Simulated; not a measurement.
The relaxed structure here is a generated cell of Ta2Si: the first start was made by placing the elements on the sites of a structure type, and the end was not matched to a known phase here, so it may be hypothetical.

A relaxed structure of Ta$_{2}$Si. Space group I4₁/amd (No. 141). Level of theory: r2SCAN (plane waves to 500 eV, PAW, scalar-relativistic).

```cif
data_Si2Ta4
_chemical_formula_sum 'Ta4 Si2'
_space_group_name_H-M_alt 'P 1'
_space_group_IT_number 1
_cell_length_a 5.44535
_cell_length_b 5.44535
_cell_length_c 5.44535
_cell_angle_alpha 124.292
_cell_angle_beta 124.292
_cell_angle_gamma 82.714
loop_
_space_group_symop_operation_xyz
  'x, y, z'
loop_
_atom_site_label
_atom_site_type_symbol
_atom_site_fract_x
_atom_site_fract_y
_atom_site_fract_z
_atom_site_occupancy
Ta1 Ta 0.30228 0.30228 0.00000 1
Ta2 Ta 0.44772 0.94772 0.50000 1
Ta3 Ta 0.69772 0.69772 0.00000 1
Ta4 Ta 0.05228 0.55228 0.50000 1
Si1 Si 0.75000 0.25000 0.50000 1
Si2 Si 0.00000 0.00000 0.00000 1
```

```json
{
  "volume_per_atom": "17.64 Å³",
  "band_gap": "no gap (metallic)",
  "Density of states at the Fermi level": "about 0.35 states/eV/atom (0.05 eV Fermi–Dirac broadening, 13×13×13 k-mesh)",
  "shortest_distances": "Si–Ta 2.47 Å; Ta–Ta 2.81 Å; Si–Si 3.26 Å",
  "k-mesh": "13×13×13"
}
```

Band energies at high-symmetry points (eV from the Fermi level; labels of this space group; no spin-orbit coupling), from −5 eV up to 1.0 eV:

```
point                                                                                     energies
-----  -------------------------------------------------------------------------------------------
Γ                       -4.51 -4.09 -4.01 -4.01 -3.63 -3.16 -3.16 -2.41 -2.11 -0.95 0.17 0.17 0.88
X                                      -4.54 -4.54 -2.87 -2.87 -2.41 -2.41 -1.97 -1.97 -1.40 -1.40
P                            -4.66 -4.66 -3.03 -3.03 -2.35 -2.35 -1.85 -1.85 -1.07 -1.07 0.94 0.94
N                           -4.99 -4.68 -3.60 -3.14 -2.66 -2.64 -2.49 -2.22 -1.30 -0.91 -0.62 0.93
M      -4.99 -4.99 -3.98 -3.98 -2.27 -2.27 -1.81 -1.81 -1.80 -1.80 -0.96 -0.96 0.48 0.48 0.86 0.86
S                -4.47 -4.38 -3.35 -3.08 -2.53 -2.27 -2.00 -1.80 -1.21 -1.09 -0.62 -0.14 0.10 0.70
S0               -4.47 -4.38 -3.35 -3.08 -2.53 -2.27 -2.00 -1.80 -1.21 -1.09 -0.62 -0.14 0.10 0.70
R                            -3.45 -3.45 -2.93 -2.93 -2.65 -2.65 -1.90 -1.90 -0.66 -0.66 0.07 0.07
```

No spin polarisation in the result.

The run could not lose the symmetry of its start, so the end can be a saddle point.
